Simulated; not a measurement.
Problem. Monolayer AuIr (Pmmm in the vacuum cell, 2 atoms; Au with 6 neighbours, Ir with 6 neighbours) is relaxed with PBE in a plane-wave PAW code. What in-plane lattice and thickness result?

Solution. a = 2.553 Å, b = 4.730 Å; 0.00 Å between the outermost nuclei.

Electronic character: metallic. Work function: 6.00 eV. Gap with spin–orbit coupling: none.

The layer was typed in or built on a layer type; whether it exists free-standing was not checked. It is flat by the symmetry kept. Symmetry was held in the PBE relaxation; whether a distortion lowers the energy is not shown. The run is not spin-polarised. Scalar-relativistic: spin–orbit coupling is off unless named, which matters more the heavier the elements.

Potentials: the later of the program's two PAW sets.
